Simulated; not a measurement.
**MoH12PdN4O4: do the settings matter for the field gradients?**

Cell: a computed structure from the Materials Project (it need not be an observed phase), atoms as given.

Space group I4_1/amd:1 (No. 141); a = 7.5534, c = 15.7963 Å.

| site | Wyckoff | site symmetry | x | y | z |
| --- | --- | --- | --- | --- | --- |
| H1 | 16h | .m. | 0.1959 | 0.0000 | 0.1825 |
| H9 | 32i | 1 | 0.1685 | 0.1097 | 0.2741 |
| Mo | 4a | -4m2 | 0.0000 | 0.5000 | 0.2500 |
| Pd | 4b | -4m2 | 0.5000 | 0.0000 | 0.2500 |
| N | 16h | .m. | 0.2264 | 0.0000 | 0.2465 |
| O | 16h | .m. | 0.0000 | 0.3031 | 0.3143 |

One atom of each set is listed; the run and its k-mesh use a cell of 44 atoms with edges of 9.53, 9.53, 9.53 Å.

Reference run. Level of theory: DFT, PBE, plane waves and PAW, scalar-relativistic, 420 eV cutoff, Γ-centred 4×4×4 k-points, Fermi–Dirac smearing 0.02 eV.

Q: The input is changed as follows: `hamiltonian.hubbard`: not typed → {sites: [{species: Pd, l: d, u_eff: 20.0}]}; `scf.max_iter`: not typed → 100. What happens to V_zz (10²¹ V/m²) and η?

A: 

```csv
site,V_zz reference,η reference,V_zz changed,η changed
H1,2.79,0.06,2.79,0.06
H9,3.00,0.06,3.00,0.06
Mo,2.64,0.00,2.65,0.00
Pd,-6.60,0.00,-9.00,0.00
N,-2.62,0.14,-2.63,0.14
O,1.48,0.54,1.49,0.53
```

The largest change of V_zz is on Pd, from -6.60 to -9.00. In per cent, |V_zz| changes by 0 on H, 0 on Mo, +37 on Pd, 0 on N, +1 on O (all sites that start above 0.5). SCF iterations: 10 and 12. The changed input holds an enormous U, so its numbers aren't properties of the crystal.

On the reference run: The largest force is 0.8 eV/Å, so the atoms aren't at the calculated equilibrium and relaxing them would move these values. Without spin–orbit coupling (the program notes it for Mo and Pd) the gradients can shift by some per cent, and by up to a factor of two, as the program warns. With these PAW files V_zz is typically within 2 to 3 % of all-electron values, but misses above 10 % occur on Pd. The lattice is static: at room temperature NH₃ may turn and average the couplings of its hydrogen.

Of two timed runs behind this (inputs of 44 atoms), the shorter took 80 s of wall time and the longer 1.9 min, on one thread of Intel Xeon Platinum 8259CL (Skylake/Cascade Lake). Launch command: `dft run input.yaml --threads 1 --pin off --max-ram 2560MiB --backend cpu --events-out ev --progress --plain --runs-dir out`. The hosts were shared with other jobs. The program was a development build.
